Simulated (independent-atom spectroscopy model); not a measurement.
## X-ray reflectivity of ZrN / ZnO / SiC / Zr / MgO

Simulated: specular X-ray reflectivity by Parratt recursion with Névot-Croce roughness and Henke factors; no beam divergence or background; θ is the grazing angle of incidence, not 2θ. Photon energy 8047.8 eV; layers from the top.

```tsv
layer	density (g/cm³)	thickness (nm)	roughness of its top (nm)
ZrN	6.16	13.6	0.46
ZnO	5.58	2.99	0.65
SiC	3.16	8.38	0.34
Zr	6.05	1.61	0.54
MgO	3.58	substrate	0.3
```

(θ (°), log₁₀ R): (0.090, -0.01), (0.130, -0.02), (0.170, -0.02), (0.210, -0.03), (0.250, -0.05), (0.290, -0.10), (0.330, -0.22), (0.370, -0.47), (0.410, -1.19), (0.450, -1.75), (0.490, -1.33), (0.530, -1.56), (0.570, -2.17), (0.610, -2.17), (0.650, -2.16), (0.690, -2.59), (0.730, -2.59), (0.770, -2.29), (0.810, -2.42), (0.850, -3.23), (0.890, -3.32), (0.930, -2.63), (0.970, -2.62), (1.010, -3.09), (1.050, -4.07), (1.090, -3.35), (1.130, -3.28), (1.170, -3.82), (1.210, -3.77), (1.250, -3.26), (1.290, -3.24), (1.330, -3.71), (1.370, -5.48), (1.410, -3.76), (1.450, -3.52), (1.490, -3.75), (1.530, -4.47), (1.570, -4.39), (1.610, -4.13), (1.650, -4.48)

The reflectivity stays below one half from 0.37° on. Away from its ends the grid shows 7 minima deeper than 0.02 in log₁₀ R, and log₁₀ R is -4.5 at 1.65°.
